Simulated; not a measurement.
LaNiO3:
```xyz
10
Lattice="2.7527 1.5893 4.3697 -2.7527 1.5893 4.3697 0.0000 -3.1785 4.3697" Properties=species:S:1:pos:R:3 pbc="T T T"
La     0.0000     0.0000     3.2773
La     0.0000     0.0000     9.8318
Ni     0.0000     0.0000     0.0000
Ni     0.0000     0.0000     6.5545
O      1.5342    -0.5213     7.6469
O     -1.5342     0.5213     5.4621
O     -0.3156     1.5893     7.6469
O      0.3156    -1.5893     5.4621
O     -1.2185    -1.0680     7.6469
O      1.2185     1.0680     5.4621
```
The run is spin-polarised; directions of the spins, atom by atom: 0 0 ↑ ↑ 0 0 0 0 0 0.

Relaxed with PBE. Special points in fractions of this cell's reciprocal vectors: Γ (0.000, 0.000, 0.000); T (0.500, 0.500, 0.500); H2 (0.745, 0.255, 0.500); H0 (0.500, -0.255, 0.255); L (0.500, 0.000, 0.000); S0 (0.377, -0.377, 0.000); S2 (0.623, 0.000, 0.377); F (0.500, 0.000, 0.500).

Q: List the band energies nearest the Fermi level at these points for DFT-PBE with PAW potentials.

A: In eV from the Fermi level; about four levels below and three above (degenerate sets whole), none deeper than 8.9 eV; points with the same levels are listed once.

| k | below | above |
|---|---|---|
| Γ ↑ | -1.15 -0.49 -0.45 -0.45 | 2.14 2.14 3.40 3.40 |
| T ↑ | -1.02 -1.02 -1.02 -1.02 | 0.55 0.55 0.55 0.55 |
| H2 ↑ | -0.83 -0.83 -0.50 -0.50 | 1.29 1.29 3.70 3.70 |
| L ↑ | -1.14 -1.14 -0.92 -0.92 | 0.60 0.60 0.71 0.71 |
| S0 ↑ | -0.98 -0.64 -0.51 -0.43 | 0.82 1.69 3.69 3.69 |
| F ↑ | -0.91 -0.77 -0.64 -0.36 | 0.53 2.12 3.68 3.68 |
| Γ ↓ | -0.90 -0.90 -0.31 -0.06 -0.06 | 2.54 2.54 3.40 3.40 |
| T ↓ | -0.80 -0.80 -0.80 -0.80 | 1.00 1.00 1.00 1.00 |
| H2 ↓ | -0.95 -0.95 -0.62 -0.62 | 0.05 0.05 1.72 1.72 |
| L ↓ | -0.94 -0.94 -0.70 -0.70 | 1.05 1.05 1.15 1.15 |
| S0 ↓ | -0.90 -0.79 -0.76 -0.47 | 0.04 0.13 1.29 |
| F ↓ | -0.75 -0.68 -0.47 -0.29 | 0.19 1.03 2.52 |

Space group R-3c. The workflow started from a Materials Project entry (that database holds measured and hypothetical structures alike); the Crystallography Open Database files this formula in space group No. 167, but the cells were not matched. Whether it is the stable phase at ambient conditions was not checked. The PBE relaxation kept the symmetry of its start; whether a distortion lowers the energy is not shown. The final state is ferromagnetic, the only order run, not a proven ground state. No Hubbard U is applied. The compound may be a true metal, but semilocal functionals without U, or a wrong spin order, can also close a gap. Scalar-relativistic: spin–orbit coupling is off unless named, which matters more the heavier the elements.

Potentials: the later of the program's two PAW sets.
